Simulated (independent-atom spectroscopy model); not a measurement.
# X-ray reflectivity of Sn / InP / In₂O₃ / Al₂O₃

Model calculation of the specular X-ray reflectivity by Parratt recursion with Névot-Croce roughness and Henke factors; no beam divergence or background; θ is the grazing angle of incidence, not 2θ. Photon energy 6930.3 eV; layers from the top.

```tsv
layer	density (g/cm³)	thickness (nm)	roughness of its top (nm)
Sn	7.28	6.86	0.97
InP	4.53	1.94	0.18
In₂O₃	6.54	5.21	0.29
Al₂O₃	3.95	substrate	0.92
```

```
θ (°)  log₁₀ R
  0.1    -0.03
 0.15    -0.05
  0.2    -0.07
 0.25    -0.10
  0.3    -0.14
 0.35    -0.25
  0.4    -0.46
 0.45    -0.82
  0.5    -1.27
 0.55    -1.45
  0.6    -1.45
 0.65    -1.52
  0.7    -1.71
 0.75    -2.03
  0.8    -2.54
 0.85    -3.49
  0.9    -4.30
 0.95    -3.33
    1    -3.10
 1.05    -3.05
  1.1    -3.07
 1.15    -3.10
  1.2    -3.13
 1.25    -3.19
  1.3    -3.29
 1.35    -3.45
  1.4    -3.67
 1.45    -3.93
  1.5    -4.16
 1.55    -4.23
  1.6    -4.20
 1.65    -4.16
  1.7    -4.16
 1.75    -4.21
  1.8    -4.28
 1.85    -4.38
  1.9    -4.50
 1.95    -4.63
    2    -4.78
 2.05    -4.93
```

The reflectivity stays below one half from 0.4° on. Away from its ends the grid shows 2 minima deeper than 0.02 in log₁₀ R, and log₁₀ R is -4.9 at 2.05°.
